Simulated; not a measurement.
HfTe:
```
CELL_PARAMETERS angstrom
      3.49385     0.00000     0.00000
      0.00000     3.49385     0.00000
      0.00000     0.00000     3.49385
ATOMIC_POSITIONS crystal
  Hf 0.00000 0.00000 0.00000
  Te 0.50000 0.50000 0.50000
```

Relaxed with PBEsol. Special points in fractions of this cell's reciprocal vectors: Γ (0.000, 0.000, 0.000); X (0.000, 0.500, 0.000); M (0.500, 0.500, 0.000); R (0.500, 0.500, 0.500).

### Question
List the band energies nearest the Fermi level at these points for PBEsol (plane waves, PAW).

### Answer
In eV from the Fermi level; about four levels below and three above (degenerate sets whole), none deeper than 8.9 eV; points with the same levels are listed once.

```
k                          below                above
-  -----------------------------  -------------------
Γ  -2.07 -2.07 -1.38 -1.38 -1.38  1.93 2.49 2.49 2.49
X        -8.03 -2.50 -2.50 -1.13       2.74 3.80 4.42
M              -5.49 -5.49 -2.75       0.32 0.65 0.65
R              -6.19 -6.19 -6.19       1.85 1.85 1.85
```

Space group Pm-3m (CsCl type). The cell is a constructed one: a structure type filled with these elements; neither database checked (COD, Materials Project) lists it. Whether it is the stable phase at ambient conditions was not checked. The PBEsol relaxation kept the symmetry of its start; of distortions, only those at the zone centre were tested. The run is not spin-polarised. Scalar-relativistic: spin–orbit coupling is off unless named, which matters more the heavier the elements.

Potentials: the earlier of the program's two PAW sets. The files were generated under PBE; for other functionals the program regenerates the frozen cores, and for LDA and PBEsol the local potential too.
